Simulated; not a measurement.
Li₂O (anti-fluorite, Fm-3m) at seven volumes, DFT-PBE with PAW potentials, scaled uniformly. One row is withheld.

```csv
V (Å³/atom),P (GPa),gap on the k-mesh (eV)
7.506,9.00,5.17
7.753,?,?
8.001,2.58,5.04
8.248,0.02,4.98
8.496,-2.20,4.93
8.743,-4.12,4.82
8.991,-5.78,4.63
```

Q: Fit the shown pressures and predict the withheld one.

A: P = (3/2)B₀(x^(7/2) − x^(5/2))[1 + (3/4)(B′ − 4)(x − 1)] with x = (V₀/V)^(2/3). Least squares on the six rows gives V₀ = 8.250 Å³/atom, B₀ = 79.4 GPa, B′ = 3.86. At V = 7.753, x = 1.0423 and P = 5.56 GPa. The run itself gave 5.56 GPa.

Q: Do the same for the gap.

A: A parabola in y = ln(V/V₀) gives E_g = 4.99 + (-2.9)y + (-12)y² eV; at y = -0.0621 that is 5.13 eV. The run gave 5.10 eV.

The PBE relaxation started from a rhombohedrally distorted cell and ended in the cubic anti-fluorite structure. The volume moved by -18 % from the start of the relaxation.

Potentials: the later of the program's two PAW sets.
